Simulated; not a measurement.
# CsCl-type RaSe

Method: PBE, scalar-relativistic; no spin polarisation; PAW, 600 eV, 8×8×8 k-mesh, Gaussian smearing of 0.05 eV; PAW files: the program's generated set soft_2.

```
Ra Se
1.0
     4.09330    0.00000    0.00000
     0.00000    4.09330    0.00000
     0.00000    0.00000    4.09330
Ra Se
1 1
Direct
  0.00000 0.00000 0.00000
  0.50000 0.50000 0.50000
```

This is a trial structure: the heavier alkaline earths' oxides and chalcogenides take the rock-salt structure.

Cell and atoms are those of this level's equilibrium.

The cell has space group Pm-3m (read at 0.01 Å). In it the stress is 0.01, 0.01, 0.01, 0.00, 0.00, 0.00 GPa and the largest force component 0.000 eV/Å. Each change below starts from this cell, without further relaxation. Stress is in GPa, positive in compression, in the order xx, yy, zz, yz, xz, xy; energies are counted from the cell above.

Q: What happens when atom 1 (Ra) is moved by 0.02 Å along z?

A: The energy changes by 0.2 meV per cell, and the force on it along the shift is -0.0194 eV/Å (−F/u = 0.97 eV/Å²). Stress: 0.01, 0.01, 0.01, 0.00, 0.00, 0.00.
```tsv
atom	Fx (eV/Å)	Fy	Fz
Ra1	0.000	0.000	-0.019
Se2	0.000	0.000	0.019
```

Q: What happens when atom 2 (Se) is moved by 0.20 Å along y?

A: The energy changes by 20.3 meV per cell, and the force on it along the shift is -0.210 eV/Å (−F/u = 1.05 eV/Å²). Stress: 0.36, 0.35, 0.36, 0.00, 0.00, 0.00. The gap on the mesh goes from 1.71 eV to 1.72 eV.
```tsv
atom	Fx (eV/Å)	Fy	Fz
Ra1	0.000	0.210	0.000
Se2	0.000	-0.210	0.000
```
In a harmonic crystal the energy would rise by −½F·u = ½ × 1.05 × 0.20² eV = 21.0 meV, close to the run's value; the rest is anharmonic or numerical.

Q: What stress follows from an engineering strain of 1 % in xy, atoms carried along?

A: 0.01, 0.01, 0.01, 0.00, 0.00, -0.09 GPa; the energy changes by 0.2 meV per cell.
The change of the stress over the strain gives a clamped-atom stiffness of about 9.5 GPa for this component.

Q: A single strain component, atoms carried along, gave the stress 0.03, 0.03, 0.03, 0.19, 0.00, 0.00. Which component, and about how large?

A: An engineering strain of -2 % in yz; the energy changes by 0.8 meV per cell.

Q: All atoms and the cell are disturbed at random:
```
CELL_PARAMETERS angstrom
4.12444 -0.02063 -0.05900
-0.02063 4.04176 -0.01469
-0.05900 -0.01469 4.03182
ATOMIC_POSITIONS crystal
Ra 0.98974 0.00383 0.00547
Se 0.51026 0.49617 0.49453
```
Give the energy change, the stress and the forces.

A: 16.3 meV per cell; stress -0.30, 1.43, 1.64, 0.13, 0.28, 0.10 GPa. The gap on the mesh goes from 1.71 eV to 1.66 eV.
| atom | Fx (eV/Å) | Fy | Fz |
| --- | --- | --- | --- |
| Ra1 | 0.083 | -0.032 | -0.034 |
| Se2 | -0.083 | 0.032 | 0.034 |

Q: All atoms and the cell are disturbed at random:
```
CELL_PARAMETERS angstrom
4.07528 -0.05753 -0.01874
-0.05753 4.10307 0.00207
-0.01874 0.00207 4.06658
ATOMIC_POSITIONS crystal
Ra 0.01074 0.99807 0.99922
Se 0.48926 0.50193 0.50078
```
Give the energy change, the stress and the forces.

A: 7.2 meV per cell; stress 0.57, 0.00, 0.76, 0.02, 0.08, 0.27 GPa. The gap on the mesh goes from 1.71 eV to 1.68 eV.
```tsv
atom	Fx (eV/Å)	Fy	Fz
Ra1	-0.089	-0.003	0.001
Se2	0.089	0.003	-0.001
```

Semilocal functionals underestimate band gaps, commonly by a third or more. For elements this heavy, spin–orbit coupling would shift levels and gaps; it isn't included here.

Time and hardware: 7 timed runs behind this (PBE single point; inputs of 2 atoms) needed 14 to 49 s of wall time each (median 17 s), on 2 threads (processor not recorded). The program was a development build.
